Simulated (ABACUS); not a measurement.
A self-consistent single point of MgO (Fm-3m, 8 atoms in the cell; from Materials Project mp-1265, changed as shown).

```yaml
crystal:
  lattice:
    - [4.11012, 0.00000, 0.00000]
    - [0.00000, 4.11012, 0.00000]
    - [0.00000, 0.00000, 4.11012]
  atoms:
    - { symbol: Mg, position: [0.00000, 0.00000, 0.00000] }
    - { symbol: Mg, position: [0.00000, 0.50000, 0.50000] }
    - { symbol: Mg, position: [0.50000, 0.00000, 0.50000] }
    - { symbol: Mg, position: [0.50000, 0.50000, 0.00000] }
    - { symbol: O, position: [0.50000, 0.00000, 0.00000] }
    - { symbol: O, position: [0.50000, 0.50000, 0.50000] }
    - { symbol: O, position: [0.00000, 0.00000, 0.50000] }
    - { symbol: O, position: [0.00000, 0.50000, 0.00000] }
```

Computed with LDA (PW92), numerical atomic orbitals DZP (confined pseudo-atomic orbitals with Gaussian additions; energy shift 0.01 Ry), PseudoDojo 0.4 standard norm-conserving LDA (tails mended) pseudopotentials (ABACUS 3.10.1).

ABACUS settings:

```
setting                                                               value
---------------  ----------------------------------------------------------
basis                   DZP numerical atomic orbitals, energy shift 0.01 Ry
KPT                                                       Gamma 8 8 8 0 0 0
basis_type                                                             lcao
dft_functional                                                        PWLDA
ecutwfc                                                              100 Ry
smearing_method                                                          fd
smearing_sigma                                                0.00146997 Ry
potentials       PseudoDojo 0.4 standard norm-conserving LDA (tails mended)
symmetry                                                                  1
ks_solver                                                           genelpa
scf_nmax                                                                100
scf_thr                                                             1.0e-07
mixing_type                                                         broyden
mixing_beta                                                             0.4
```

Results:

- Number of valence electrons = 64
- Number of bands = 42
- Number of k-points after the program's reduction = 35
- Size of the basis = 108
- Number of SCF iterations = 9
- Free energy E − TS = -8261.9410 eV
- Top of the valence band (on the code's own zero) = 8.69 eV
- Gap on the k-point mesh = 5.43 eV
- Pressure = 9.19 GPa

Stress (GPa, positive for compression):
```
9.19  0.00  0.00
0.00  9.19  0.00
0.00  0.00  9.19
```

The gap is read on the k-point mesh of the run and can differ from the gap over the whole zone at this level.

For comparison: a first run was changed to give this one (lattice scaled by 0.98), and from it to this one the free energy rises by 11.3 meV/atom, the pressure goes from -2.15 to 9.19 GPa and the gap on the mesh goes from 4.803 to 5.426 eV.

The atom-centred basis is finite, which shifts total energies, pressures and gaps against plane waves. The structure comes from a collection of computed structures, made at another level of theory; the collection holds predicted forms beside known ones.

Cost on one core: very roughly 22 core-seconds.

The atomic orbitals were generated for these runs; they are not ABACUS's published sets and were checked against plane waves on a few crystals only.

“Tails mended”: in these copies of the files the far tail of each local potential was reset to the Coulomb form.
